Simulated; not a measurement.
A decomposition energy, worked out: BiTe5

All numbers below come from an electronic-structure code, DFT PBE, scalar-relativistic, plane waves, PAW. Settings: cutoff 420 eV, Γ-centred meshes spaced at most about 0.3 Å⁻¹, and about 0.25 Å⁻¹ or finer for metals (2π included), Gaussian smearing. No spin polarisation.

Formation energies are uncorrected and refer to the elements' standard structures at the same level.

All energies are static (0 K, no zero-point motion). Weakly bound directions are ill-defined at this level, which has no dispersion term (BiTe5 P4/mmm, Bi2Te3 R-3m). These runs have no spin–orbit coupling, which can matter for Bi and Te. In BiTe5 P4/mmm an odd number of electrons in the primitive cell allows no gap without spin; a larger cell or a magnetic state could open one. The reference form of Te is held partly by dispersion forces, which this level lacks.

A trial structure of BiTe5 (reached from: random cell; relaxed: space group P4/mmm (No. 123), a = 7.285 Å, c = 5.894 Å) has a formation energy of 0.432 eV/atom. It holds Te–Te units of three or more atoms (shortest 2.80 Å). At its composition the lowest mixture among the elements and 6 reference phases computed alike (others may be missing) consists of these:

```tsv
phase	source	ΔE_f (eV/atom)
Te (solid)	element	0.000
Bi2Te3 (R-3m)	COD	-0.241
```

Question: Write the balanced decomposition and find its energy per atom, per formula unit and per mole of formula units.

Answer: Balancing Bi and Te gives 2 BiTe5 → 7 Te + Bi2Te3. The left side holds 12 atoms, and the products take 7/12 (Te) and 5/12 (Bi2Te3) of them. The mixture therefore lies at 7/12 × (0.000) + 5/12 × (-0.241) = -0.100 eV/atom. The reaction energy is -0.100 − (0.432) = -0.532 eV/atom. Times 6 atoms that is -3.192 eV per BiTe5, and times 96.485 it is -308 kJ per mole of BiTe5. Decomposition is downhill, so the trial structure is unstable against this mixture.
